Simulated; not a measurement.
**What DFT gives for Au₂S**

```
S Au
1.0
     0.00000    3.78906    3.78906
     3.78906    0.00000    3.78906
     3.78906    3.78906    0.00000
S Au
2 4
Direct
  0.00000 0.00000 0.00000
  0.25000 0.25000 0.25000
  0.62500 0.62500 0.62500
  0.12500 0.62500 0.62500
  0.62500 0.62500 0.12500
  0.62500 0.12500 0.62500
```

Method: r2SCAN, no spin polarisation; PAW, plane waves to 500 eV, 8×8×8 Γ-centred mesh, fermi-dirac occupations (width 0.1 eV), atoms fixed.

(1) What do density and ELF say about some of the short contacts?

(2) What happens at the Fermi level?

(3) Is the cell too large or too small?

(4) Is it stable against the elements?

Origin: a known structure type with other elements, at an estimated volume, so it need not be a known compound. Caveats: many states at the Fermi level without spin polarisation, so a magnetic state may lie lower.

Results:

(1) Au–Au at 2.68 Å: least valence density 0.41 e/Å³ and ELF 0.23 there. S–Au at 3.14 Å: least valence density 0.15 e/Å³ and ELF 0.13 there. S–S at 3.28 Å: least valence density 0.10 e/Å³ and ELF 0.08 there. Both are smooth PAW fields, read partly inside the augmentation spheres.

(2) It is a metal, with about 5.1 states/eV a cell as the mean within 0.25 eV of the Fermi level, mostly S p (72 %) and Au d (18 %).

(3) The pressure is 8.6 GPa (compression positive), so with the atoms held at these fractions the cell would first expand.

(4) 0.74 eV an atom against the elements' usual phases (free molecules for gases, crystals otherwise, with no correction for O₂ or N₂), so at this geometry it isn't bound against them. Relaxing would lower it.

The run behind this (6 atoms in its input) took 66 s on one thread (processor not recorded). Command: `dft run input.yaml --threads 1 --pin off --max-ram 2560MiB --backend cpu --events-out ev --progress --plain --runs-dir out`. The program was a development build.
